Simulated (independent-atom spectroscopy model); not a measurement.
## Sm₃ReO₇: ion backscattering

Material: Sm₃ReO₇, density 8.143 g/cm³ (from a DFT-relaxed cell). Simulated ion backscattering from a thin film (Rutherford cross sections with L'Ecuyer screening, mean atomic weights, no energy loss or resonances); ideal resolution, and atoms about as light as the ion give no peak.

Input settings:

```yaml
task: "rbs"
elements: ["Sm", "Re", "O"]
counts: [3, 1, 7]
density: 8.143   # g/cm^3
ion: "He"
ion_energy: 2.0   # MeV
scattering_angle: 160   # deg
```

Conditions: 2 MeV ⁴He ions, scattering angle 160°.

```tsv
energy (keV)	assignment	relative intensity	kinematic factor	cross section (b/sr)
742	O	3.5	0.3708	0.0780
1804	Sm	100.0	0.9019	5.22
1840	Re	48.6	0.9200	7.62
```
